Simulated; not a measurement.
SiO2 in space group Pbcn (No. 60; Si on 4c, O on 8d), PBEsol in a plane-wave PAW code. The conduction-band minimum lies at Γ, with 1 equivalent valley. Second derivatives d²E/dk² of the lowest band at one valley (eV·Å²), along Cartesian directions:

```tsv
direction	d²E/dk²
[100]	18.25
[010]	18.34
[001]	19.53
[110]	18.29
[101]	18.89
[011]	18.93
```

Find the principal effective masses, the density-of-states mass and the conductivity mass.

Off-diagonal terms follow from H_xy = H[110] − (H_xx + H_yy)/2, and m*/mₑ = 7.620 eV·Å² over each eigenvalue: 0.39, 0.42, 0.42. One valley's DOS mass (m₁m₂m₃)^(1/3) = 0.41, conductivity mass 3/(Σ 1/mᵢ) = 0.41 mₑ.

What effective density of states Nc follows at 300 K for parabolic valleys?

Nc = 2.509e19 × 1 × (0.41)^(3/2) ≈ 6.6e18 cm⁻³.

The workflow started from a Materials Project entry (that database holds measured and hypothetical structures alike); the Crystallography Open Database copy checked does not list it. It is not the phase usual at ambient conditions (space group No. 92, 152, 154). The PBEsol relaxation kept the symmetry of its start; its stability against distortions is not shown here.

Potentials: the later of the program's two PAW sets.

Edges and masses are those of Kohn–Sham bands, whose gap is no quasiparticle gap.
